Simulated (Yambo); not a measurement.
Consider the following.

```xyz
3
Lattice="3.5618 0.0000 0.0000 -1.7809 3.0241 0.0000 0.0000 0.0000 16.6000" Properties=species:S:1:pos:R:3 pbc="T T T"
Mo     0.0000     0.0071     0.0000
Te     1.7809     1.0045     1.7888
Te     1.7809     1.0045    -1.7888
```

Workflow: norm-conserving PBE (stringent potentials; Quantum ESPRESSO, 107 Ry, scalar-relativistic), then G0W0 in Yambo (6×6×1 Γ-centred k mesh, bands 10 to 138 and a 8 Ry block in the screening, 138 bands in G with the Bruneval-Gonze terminator, plasmon pole fitted at 27.2 eV, slab-truncated Coulomb interaction, stochastic integration of W near q = 0).

Give the PBE and G0W0 gaps between the band edges found on this mesh, and say where the edges lie.

Edges: (0.333, 0.333) → (0.333, 0.333). PBE: 1.11 eV; G0W0: 1.72 eV. Convergence of the G0W0 settings was not tested. Spin-orbit coupling is left out, which matters for elements this heavy: edges can move by tenths of an eV.

Geometry strained from the cell relaxed with PBEsol, atoms relaxed again.
